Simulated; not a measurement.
Relaxed candidate structures of TePb:

A. P4/mmm (No. 123), tP2; a = 4.560 Å, b = 4.560 Å, c = 3.241 Å, α = 90.00°, β = 90.00°, γ = 90.00°; Te 1a (0.000, 0.000, 0.000); Pb 1c (0.500, 0.500, 0.000)

B. Fm-3m (No. 225), cF8, rock salt type; a = 6.490 Å, b = 6.490 Å, c = 6.490 Å, α = 90.00°, β = 90.00°, γ = 90.00°; Te 4a (0.000, 0.000, 0.000); Pb 4b (0.500, 0.500, 0.500)

### Question
Put the candidates in order of energy per atom, lowest first, for r2SCAN+rVV10 (plane waves to 500 eV, PAW, scalar-relativistic).

### Answer
B (reference, the lowest of the structures calculated here), A (+0.26 eV/atom)

### Question
Give each candidate's band gap.

### Answer
No gap: A. B: 1.01 eV (no spin-orbit coupling).

Each run could gain symmetry but not lose that of its start, so entries can be saddle points. From databases, or of a type measured for this composition: Fm-3m, cF8, rock salt type; the others are generated cells (placed on structure types, drawn at random, substituted or restacked) that were not matched to a known phase here. Static energies at zero pressure. Each cell has its own k-point mesh; energy differences are given only to the digits this allows. No spin polarisation in the result. Spin-orbit coupling is missing; with elements this heavy it can move band edges by tenths of an eV or more.
